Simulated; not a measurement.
KNbO$_{3}$:
```
KNbO3
1.0
    3.98651     0.00000     0.00000
    0.00000     3.98651     0.00000
    0.00000     0.00000     3.98651
K Nb O
1 1 3
Cartesian
  0.00000   0.00000   0.00000
  1.99325   1.99325   1.99325
  0.00000   1.99325   1.99325
  1.99325   1.99325   0.00000
  1.99325   0.00000   1.99325
```

Relaxed with PBEsol. Special points in fractions of this cell's reciprocal vectors: Γ (0.000, 0.000, 0.000); X (0.000, 0.500, 0.000); M (0.500, 0.500, 0.000); R (0.500, 0.500, 0.500).

List the band energies nearest the valence-band maximum at these points for DFT-PBEsol with PAW potentials.

In eV from the valence-band maximum; about four levels below and three above (degenerate sets whole), none deeper than 8.9 eV; points with the same levels are listed once.

```json
[
 {"k": "Γ", "below": "-1.10 -1.10 -1.10 -0.65 -0.65 -0.65", "above": "1.53 1.53 1.53"},
 {"k": "X", "below": "-2.16 -1.57 -0.85 -0.85", "above": "1.65 4.24 4.24"},
 {"k": "M", "below": "-1.48 -1.45 -1.45 -0.04", "above": "4.27 4.27 5.34"},
 {"k": "R", "below": "-3.95 -3.95 -3.95 0.00 0.00 0.00", "above": "5.46 5.46 5.46"}
]
```

Space group Pm-3m (cubic perovskite). This is a known high-temperature phase of the composition, computed here at zero pressure and temperature. The PBEsol relaxation kept the symmetry of its start; whether a distortion lowers the energy is not shown. The run is not spin-polarised. Spin–orbit coupling is left out wherever it is not named.

Potentials: the later of the program's two PAW sets.
